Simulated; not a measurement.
CmB (rocksalt structure)

The computed numbers are results of r²SCAN, scalar-relativistic (collinear spin) in a plane-wave PAW code at 500 eV, 12×12×12 k-mesh, Gaussian smearing of 0.05 eV; PAW files: the program's generated set soft_2.

```yaml
crystal:
  lattice:
    - [0.00000, 2.68055, 2.68055]
    - [2.68055, 0.00000, 2.68055]
    - [2.68055, 2.68055, 0.00000]
  atoms:
    - { symbol: Cm, position: [0.50000, 0.50000, 0.50000] }
    - { symbol: B, position: [0.00000, 0.00000, 0.00000] }
```

The cell came from substitution into a structure type; no database entry of this phase was matched, which doesn't show that none exists.

The geometry is fixed. Moments are started on Cm in several ways. q is the propagation vector of an order in a doubled cell, in units of this cell's reciprocal vectors; doubled cells take an equivalent mesh or are counted from a ferromagnetic run in the same cell, unless said otherwise. Energies count from the first row, the state in which the cell was relaxed.

The starts:
- ferromagnetic
- no spin polarisation
- antiparallel, q = (0, 0, 1/2)
- antiparallel, q = (0, 1/2, 1/2)

(1) Which start ends lowest?

Answer:

(1) Lowest: ferromagnetic.

```json
{"start": "ferromagnetic", "largest typed moment (μB)": "7.45", "ΔE (meV/atom)": "0.0", "gap on the mesh (eV)": "metal", "P (GPa)": "0.0", "final spin moments (μB)": "Cm 6.77; B 0.39"}
{"start": "no spin polarisation", "largest typed moment (μB)": "0.00", "ΔE (meV/atom)": "2749.3", "gap on the mesh (eV)": "metal", "P (GPa)": "-7.5", "final spin moments (μB)": "none"}
{"start": "antiparallel, q = (0, 0, 1/2)", "largest typed moment (μB)": "7.00", "ΔE (meV/atom)": "48.9", "gap on the mesh (eV)": "metal", "P (GPa)": "0.5", "final spin moments (μB)": "Cm 6.66, -6.66"}
{"start": "antiparallel, q = (0, 1/2, 1/2)", "largest typed moment (μB)": "7.00", "ΔE (meV/atom)": "5.9", "gap on the mesh (eV)": "metal", "P (GPa)": "3.5", "final spin moments (μB)": "Cm 6.77, -6.77; B -0.10, 0.10"}
```

The program noted a lower state or an instability beside: antiparallel, q = (0, 0, 1/2). The lower rows of the table may be what it saw.

The moments on the other atoms differ between rows, so the energies hold more than the order of the magnetic atoms.

The row without spin polarisation prices the pairing of the open shell's electrons, not a magnetic ordering energy.

Only orders that fit these small cells were tried, so the real crystal's order may be another.

Without a U the 5f levels of Cm lie too near the Fermi level, so their share of the states there, and what hangs on it, is overstated. No spin–orbit coupling, a notable omission for heavy elements. The run wasn't fully tested for a lower electronic state. Site moments are of spin, integrated over atomic spheres.

Time and hardware: 6 of the runs behind this (inputs of 2 to 4 atoms) took 11 to 36 s of wall time each (median 26 s), on 2 threads of Arm Neoverse V2. Launch command: `dft run input.yaml --threads 2 --pin off --max-ram 3072MiB --backend cpu --events-out ev --progress --plain --runs-dir out`. The hosts were shared, and the program was a development build.
